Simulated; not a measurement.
Data:

SnPd3:
```cif
data_Pd3Sn
_chemical_formula_sum 'Pd3 Sn1'
_space_group_name_H-M_alt 'Pm-3m'
_space_group_IT_number 221
_space_group_name_Hall '-P 4 2 3'
_cell_length_a 4.03938
_cell_length_b 4.03938
_cell_length_c 4.03938
_cell_angle_alpha 90.000
_cell_angle_beta 90.000
_cell_angle_gamma 90.000
loop_
_atom_site_label
_atom_site_type_symbol
_atom_site_symmetry_multiplicity
_atom_site_Wyckoff_symbol
_atom_site_fract_x
_atom_site_fract_y
_atom_site_fract_z
_atom_site_occupancy
Pd1 Pd 3 c 0.00000 0.50000 0.50000 1
Sn1 Sn 1 a 0.00000 0.00000 0.00000 1
```

This is the PBE-relaxed structure.

Question: All from the unnamed program at the PBE level (PAW), unless another level is named. Give the formation energy from the elements (no fitted shifts).

Answer: -0.50 eV/atom.

Question: What about the density of states at the Fermi level?

Answer: 0.13 states/eV per atom (mean over ±0.08 eV).

The workflow started from an entry of the Crystallography Open Database (COD), which files this formula under 2 space groups. Whether it is the stable phase at ambient conditions was not checked. Symmetry was held in the PBE relaxation; its stability against distortions is not shown here. No spin polarisation was allowed. The references are the lowest solids computed at this level, not always the standard phases. Spin–orbit coupling is left out wherever it is not named.

Potentials: the later of the program's two PAW sets.
